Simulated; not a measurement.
HfSi2 (C49 type, space group Cmcm)

```yaml
crystal:
  lattice:
    - [1.82513, -7.17483, 0.00000]
    - [1.82513, 7.17483, 0.00000]
    - [0.00000, 0.00000, 3.63523]
  atoms:
    - { symbol: Si, position: [0.94476, 0.05524, 0.75000] }
    - { symbol: Si, position: [0.05524, 0.94476, 0.25000] }
    - { symbol: Si, position: [0.24986, 0.75014, 0.75000] }
    - { symbol: Si, position: [0.75014, 0.24986, 0.25000] }
    - { symbol: Hf, position: [0.60474, 0.39526, 0.75000] }
    - { symbol: Hf, position: [0.39526, 0.60474, 0.25000] }
```

This relaxed cell (volume V₀) is scaled evenly in all directions, its shape held. The atoms relax within the cell's symmetry.

Method: PBEsol (plane waves to 420 eV, PAW, scalar-relativistic). k mesh 13×13×13 (Γ-centred), Fermi-Dirac smearing 0.05 eV. Energies are smeared free energies. HfSi2 is run without spin polarisation. HfSi2 was relaxed with its symmetry unable to fall. Relaxed HfSi2 has the space group of a phase filed in the COD or a table of measured cells, and wasn't matched to it further. Spin-orbit coupling is left out, though Hf is heavy. The zero of ΔE is the relaxed starting cell.

Q: Predict the ΔE (meV/atom) at V/V₀ = 0.940, 0.964, 1.036, 1.048, 1.060.

A: 
```tsv
V/V₀	ΔE (meV/atom)
0.940	28
0.964	10
1.036	9
1.048	15
1.060	23
```

(A scan under strain: stresses follow from slopes of the energy per volume, elastic moduli from its curvatures.)
